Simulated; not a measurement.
MgF$_{2}$ (rutile, P4_2/mnm) under volume change, plane-wave PAW PBE, shape and atoms relaxed at each volume.

```
V (Å³/atom)  E − E(relaxed) (meV/atom)  P (GPa)  gap on the k-mesh (eV)
-----------  -------------------------  -------  ----------------------
10.353                            31.2    10.64                    7.48
10.694                            13.1     6.50                    7.25
11.035                             3.1     2.99                    7.04
11.377                             0.0     0.02                    6.84
11.718                             2.7    -2.50                    6.65
12.059                            10.3    -4.60                    6.48
12.401                            22.0    -6.35                    6.31
```

Question: What does a third-order Birch–Murnaghan fit give for V₀, B₀ and B′?

Answer: V₀ = 11.38 Å³/atom, B₀ = 90.4 GPa, B′ = 4.6.

Question: How does the gap respond to pressure near equilibrium?

Answer: dE_g/d ln V ≈ -6.4 eV, so dE_g/dP = −(dE_g/d ln V)/B₀ ≈ 71 meV/GPa (for the gap sampled on this mesh).

Symmetry was held in the PBE relaxation.

Potentials: the later of the program's two PAW sets.
